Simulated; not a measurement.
Simulated powder pattern, Cu Kα, λ = 1.54184 Å (kinematic, ideal powder, no thermal factors, no anomalous dispersion; the 30 strongest lines at most, above 1 %, up to 2θ = 90°):

```csv
2θ (°),d (Å),I/Imax (%)
24.63,3.614,87
28.52,3.130,100
40.77,2.213,75
48.22,1.887,42
50.51,1.807,26
59.03,1.565,12
64.94,1.436,18
66.84,1.400,33
74.22,1.278,24
79.57,1.205,14
88.32,1.107,7.9
```

The pattern belongs to a structure relaxed with LDA (plane waves, PAW).

### Question
Which of these materials gives this?
A) Hf3N4, I-43d (Hf on 12a, N on 16c)
B) NaI, rock salt
C) KCl, rock salt
D) Te2Pt, P-3m1 (Te on 2d, Pt on 1a)

### Answer
B, NaI, rock salt

### Question
Give the lattice parameters.

### Answer
a = 6.260 Å.

Space group Fm-3m (rock salt). The LDA relaxation kept the symmetry of its start; phonons on a q-mesh show no instability. Spin–orbit coupling is left out wherever it is not named.

Potentials: the later of the program's two PAW sets.
